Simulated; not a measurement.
FeB:
```yaml
crystal:
  lattice:
    - [1.41743, -3.69117, 0.00000]
    - [1.41743, 3.69117, 0.00000]
    - [0.00000, 0.00000, 2.95228]
  atoms:
    - { symbol: Fe, position: [0.85921, 0.14079, 0.75000] }
    - { symbol: Fe, position: [0.14079, 0.85921, 0.25000] }
    - { symbol: B, position: [0.57174, 0.42826, 0.75000] }
    - { symbol: B, position: [0.42826, 0.57174, 0.25000] }
```

Relaxed with PBEsol. The run started spin-polarised and ended ferromagnetic. Special points in fractions of this cell's reciprocal vectors: Γ (0.000, 0.000, 0.000); Y (-0.500, 0.500, 0.000); C0 (-0.287, 0.713, 0.000); Σ0 (0.287, 0.287, 0.000); Z (0.000, 0.000, 0.500); A0 (0.287, 0.287, 0.500); E0 (-0.287, 0.713, 0.500); T (-0.500, 0.500, 0.500); S (0.000, 0.500, 0.000); R (0.000, 0.500, 0.500).

Q: List the band energies nearest the Fermi level at these points for PBEsol in a plane-wave PAW code.

A: In eV from the Fermi level; about four levels below and three above (degenerate sets whole), none deeper than 8.9 eV; points with the same levels are listed once.

| k | below | above |
|---|---|---|
| Γ ↑ | -1.45 -1.38 -0.97 -0.47 | 3.11 3.96 5.81 |
| Y ↑ | -1.79 -1.47 -0.96 -0.77 | 0.77 1.41 5.56 |
| C0 ↑ | -1.91 -0.93 -0.91 -0.63 | 3.00 3.95 5.40 |
| Z ↑ | -1.08 -1.08 -0.77 -0.77 | 1.42 1.42 6.64 6.64 |
| A0 ↑ | -1.20 -1.20 -0.94 -0.94 | 1.05 1.05 3.48 3.48 |
| T ↑ | -1.36 -1.36 -0.03 -0.03 | 6.09 6.09 10.53 10.53 |
| S ↑ | -1.49 -0.92 -0.79 -0.73 | 2.70 3.25 6.27 |
| R ↑ | -1.15 -1.15 -0.73 -0.73 | 1.41 1.41 3.57 3.57 |
| Γ ↓ | -1.26 -0.95 -0.86 -0.44 | 0.25 0.66 3.96 |
| Y ↓ | -2.40 -1.28 -0.77 -0.25 | 0.02 0.24 1.03 |
| C0 ↓ | -2.27 -1.41 -1.12 -1.06 | 0.51 0.52 0.65 |
| Z ↓ | -3.69 -3.69 -3.16 -3.16 | 0.23 0.23 0.38 0.38 |
| A0 ↓ | -4.26 -4.26 -2.82 -2.82 | 0.16 0.16 0.46 0.46 |
| T ↓ | -1.03 -1.03 -0.09 -0.09 | 1.10 1.10 6.45 6.45 |
| S ↓ | -2.63 -1.64 -0.90 -0.39 | 0.39 0.52 0.76 |
| R ↓ | -4.37 -4.37 -2.92 -2.92 | 0.36 0.36 0.58 0.58 |

Space group Cmcm. The first step of the workflow began from a Materials Project structure, measured or hypothetical; the Crystallography Open Database copy checked does not list it. COD files the formula under space group No. 62, so this cell is another polymorph or a model. Whether it is the stable phase at ambient conditions was not checked. Symmetry was held in the PBEsol relaxation; whether a distortion lowers the energy is not shown. Magnetic state: ferromagnetic, chosen from 5 collinear starts compared on coarse meshes (ties went to the first, and starts can fall back to one state), not a proven ground state.

Potentials: the later of the program's two PAW sets.
